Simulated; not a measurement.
Computed minus measured volume (%) for the class «halides», with measured values taken at low temperature; static-lattice DFT (plane waves, PAW), no fitted corrections.

The last column compares like with like; the sets of the other columns can differ by functional.

| functional | phases | mean | median | mean absolute | 10th percentile | 90th percentile | share above zero (%) | mean absolute, this / PBE on shared phases (number) |
|---|---|---|---|---|---|---|---|---|
| PBE | 8 | 5.8 | 6.4 | 5.8 | 2.3 | 8.2 | 100 | – |
| PBEsol | 8 | -1.0 | -0.2 | 1.5 | -3.8 | 0.6 | 38 | 1.5 / 5.8 (8) |
| LDA | 8 | -7.9 | -7.8 | 7.9 | -9.0 | -6.8 | 0 | 7.9 / 5.8 (8) |
| HSE06 | 8 | 4.2 | 4.2 | 4.2 | 1.8 | 6.2 | 100 | 4.2 / 5.8 (8) |

PBE: Some cases that may be named, with their rank among the 8 from the lowest: CuCl, zinc blende 0.8 % (rank 1); LiBr, rock salt 2.9 % (rank 2); KF, rock salt 6.3 % (rank 4); KCl, rock salt 6.6 % (rank 5); RbCl, rock salt 7.9 % (rank 7); RbBr, rock salt 8.9 % (rank 8).

Main sources of the measured values: Klaus Doll, Hermann Stoll, Physical review. B, Condensed matter (1998), arXiv:cond-mat/9801031 (5); Klaus Doll, Hermann Stoll, Physical review. B, Condensed matter (1997), arXiv:cond-mat/9707218 (2); arXiv:1206.3780 (1). Thermal and zero-point effects are part of the differences unless removed. Counted is every phase computed here with the space group of the measured one (and its sites, where the table gives them), a cell at rest and a checked measured value, whatever its miss; left out are measured values whose sources disagree or whose phase is assumed, solids of gases (flat energy surfaces), α-Mn (its cell cannot hold its order), one run of grey As with plain r²SCAN (listed as faulty; its layers came apart, a miss of about +30 % in volume), phases set aside for tests, runs that warned of a lower state, left its symmetry open or disagreed on a gap between mesh and path, and filed cells over 0.3 eV/atom above the elements; 18 phases of this class that reached the table have a measured value on another basis or fall under these rules.

All cells were relaxed under the symmetry of their starts (and spin orders); stability against distortions was not tested throughout. Named crystals with no word on spin ran without spin polarisation. Scalar-relativistic: spin–orbit coupling is off unless named, which matters more the heavier the elements.

Potentials: the later of the program's two PAW sets.

The program is a plane-wave DFT code.
